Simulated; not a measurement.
## How far is this BaMg₃H₄ from the hull?

Method: DFT PBE, scalar-relativistic, plane waves, PAW. All cells share a 420 eV cutoff and Γ-centred k meshes spaced at most about 0.3 Å⁻¹ (about 0.25 or finer for metals, 2π included). No spin polarisation.

Formation energies are uncorrected and refer to the elements' standard structures at the same level (H₂ as a molecule).

All energies are static (0 K, no zero-point motion). With hydrogen, zero-point motion can shift formation energies by some tens of meV/atom.

The competitors are the elements and 9 reference phases of this chemical system (from databases or known types, among them Ba2Mg17, Ba2Mg3H10, Ba2MgH6, Ba6Mg23, Ba6Mg7H26, BaH2, BaMg, BaMg2), relaxed at the same level; other known phases may be missing.

The candidate was reached from: close-packed anion layers stacked ABAC.

```
Ba Mg H
1.0
     3.90644    0.00000    0.00000
    -1.95322    3.38308    0.00000
     0.00000    0.00000   10.31262
Ba Mg H
1 3 4
Direct
  0.00000 0.00000 0.68248
  0.00000 0.00000 0.18330
  0.33333 0.66667 0.39899
  0.66667 0.33333 0.97609
  0.00000 0.00000 0.98998
  0.33333 0.66667 0.19866
  0.00000 0.00000 0.36757
  0.66667 0.33333 0.79799
```

The lowest competing mixture at this composition:

| phase | space group | source | share of atoms | ΔE_f (eV/atom) |
| --- | --- | --- | --- | --- |
| Mg | - | element | 0.2500 | -0.0019 |
| Ba6Mg7H26 | Immm (No. 71) | Materials Project | 0.6094 | -0.391 |
| Ba2MgH6 | P-3m1 (No. 164) | Materials Project | 0.1406 | -0.456 |

The lowest database cell of Mg (-0.0019) lies slightly below the reference, hence the non-zero entry.

Question: What are the hull's energy here, the candidate's formation energy and its margin?

Answer: The hull lies at -0.303 eV/atom, the weighted sum of the last column. The candidate has 0.046 eV/atom, which is 0.35 eV/atom above it. The candidate matches no cell in the subsets of the Crystallography Open Database and the Materials Project at hand. A phase this far over the hull is unlikely to be made.
